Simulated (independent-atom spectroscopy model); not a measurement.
Simulated: angle-resolved photoelectron peak ratio of a uniform film on a substrate, with effective attenuation lengths from TPP-2M inelastic mean free paths (nominal band gaps) corrected for elastic scattering by the single-scattering albedo, Dirac-Hartree-Slater cross sections, magic-angle geometry in the dipole approximation. Angles are from the surface normal. Film Co (8.06 g/cm³) on SiO₂ (2.2 g/cm³), photon energy 9251.7 eV, peaks Co 1s (film) and Si 1s (substrate).

Attenuation lengths: 1.86 nm for the film peak in the film, 7.49 nm for the substrate peak in the film and 15.2 nm in the substrate.

**Question.** The model is R = R∞·[1 − exp(−d/(L_f cos θ))]/exp(−d/(L_s cos θ)), with L_f and L_s the lengths of the film and substrate peaks in the film, and R∞ = 4.887 the ratio of the two bulk signals. How thick is the film?

| emission angle (°) | film/substrate ratio |
| --- | --- |
| 0 | 2.33 |
| 10 | 2.36 |
| 20 | 2.46 |
| 30 | 2.64 |
| 40 | 2.94 |
| 45 | 3.15 |
| 50 | 3.41 |
| 55 | 3.76 |

**Answer.** d = 1.0 nm. At normal emission 1 − exp(−d/L_f) = 0.417 and exp(−d/L_s) = 0.875, which gives R ≈ 2.33.
